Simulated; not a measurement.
Problem. Monolayer Ta2F2N (M2XT2 MXene (hcp sites)-type, P-3m1 in the vacuum cell, 5 atoms) is relaxed with DFT-r²SCAN+D4 with PAW potentials. What in-plane lattice and thickness result?

Solution. a = 2.920 Å; 5.71 Å between the outermost nuclei.

Electronic character: metallic. Work function: 3.65 eV. Gap with spin–orbit coupling: none. Bader charges: F -0.75, Ta +1.62, N -1.74 e.

The layer was typed in or built on a layer type; whether it exists free-standing was not checked. The r²SCAN+D4 relaxation kept the symmetry of its start; whether a distortion lowers the energy is not shown. The workflow began spin-polarised and lost its moments. Scalar-relativistic: spin–orbit coupling is off unless named, which matters more the heavier the elements.

Potentials: the later of the program's two PAW sets.
